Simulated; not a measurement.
This run works on a generated trial structure, not on a known crystal.

Input and command of a plane-wave DFT calculation:

```yaml
crystal:
  lattice:
    - [6.79763373, 0.0, 0.0]
    - [-3.39881686, 5.88692349, 0.0]
    - [0.0, 0.0, 4.20522786]
  atoms:
    - { symbol: Hf, position: [0.66666667, 0.33333333, 0.0] }
    - { symbol: Hf, position: [0.33333333, 0.66666667, 0.0] }
    - { symbol: Hf, position: [0.0, 0.26850599, 0.0] }
    - { symbol: Hf, position: [0.26850599, 0.0, 0.0] }
    - { symbol: Hf, position: [0.73149401, 0.73149401, 0.0] }
    - { symbol: Ge, position: [0.0, 0.64277399, 0.5] }
    - { symbol: Ge, position: [0.35722601, 0.35722601, 0.5] }
    - { symbol: Ge, position: [0.64277399, 0.0, 0.5] }
basis:
  ecutwfc: 420
kpoints:
  mp_grid: { grid: [3, 3, 4] }
hamiltonian:
  xc: pbe
scf:
  occupations: { method: gaussian, width: 0.2 }
  lower_state_search: "off"
output:
  forces: true
  stress: true
  eigenvalues: true
relax:
  adjacent_minimum: "off"
  f_tol: 0.08
  max_steps: 16
  cell: { stress_tol: 0.8 }
```

```bash
dft run input.yaml --threads 1 --pin off --max-ram 2560MiB --backend cpu --events-out ev --progress --plain --runs-dir out
```

Processor: AMD EPYC 9R45 96-Core Processor (Zen 5), 1 thread, on a host shared with other jobs.

How long does it run, and how much memory does it take?

About 100 s, peak memory 0.54 GiB. It solves 104 bands at 9 k points (after reduction by symmetry) with about 3029 plane waves (on the last cell), in 96 SCF iterations over 12 ionic steps.
